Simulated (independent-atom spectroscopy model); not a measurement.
Yb₅Sn₃: photoelectron survey

Material: Yb₅Sn₃, density 8.051 g/cm³ (from a DFT-relaxed cell). Simulated survey. Each area is atoms × Dirac-Hartree-Slater cross section × dipole angular factor (unpolarised light) × TPP-2M mean free path, with flat transmission and tabulated elemental binding energies, so there are no chemical shifts. The TPP-2M gap parameter is set to 0, which shortens the paths if the solid is an insulator. At this photon energy non-dipole terms are ignored and TPP-2M is extrapolated. Listed are full shells bound by more than 14 eV, with kinetic energy above 150 eV and area above 1 % of the strongest (a doublet is listed only if both partners pass the cuts on binding and kinetic energy, and then whole if its stronger partner passes 1 %); Auger lines and the 2s levels of N, O and F are left out, and shallow levels are bands in real solids.

Input settings:

```yaml
task: "xps"
elements: ["Yb", "Sn"]
counts: [5, 3]
density: 8.051   # g/cm^3
photon_energy: 5414.7   # eV
source_analyser_angle: 90   # deg
valence_electrons: 52
tpp_gap_parameter: 0.0   # eV
```

Conditions: photon energy 5414.7 eV, 90° between source and analyser.

```tsv
binding energy (eV)	assignment	relative intensity
23.9	Sn 4d5/2	1.2
24.1	Yb 5p3/2	3.9
24.9	Sn 4d3/2	0.88
30.3	Yb 5p1/2	2.2
52.0	Yb 5s	2.6
83.6	Sn 4p	7.2
137.1	Sn 4s	3.5
182.4	Yb 4d5/2	20.9
191.2	Yb 4d3/2	15.7
339.7	Yb 4p3/2	30.1
388.7	Yb 4p1/2	16.3
480.5	Yb 4s	14.9
484.9	Sn 3d5/2	8.6
493.2	Sn 3d3/2	6.2
714.6	Sn 3p3/2	23.8
756.5	Sn 3p1/2	13.0
884.7	Sn 3s	14.7
1528.0	Yb 3d5/2	94.6
1576.0	Yb 3d3/2	69.6
1950.0	Yb 3p3/2	100.0
2173.0	Yb 3p1/2	49.8
2398.0	Yb 3s	37.4
3929.0	Sn 2p3/2	66.2
4156.0	Sn 2p1/2	32.1
4465.0	Sn 2s	19.4
```
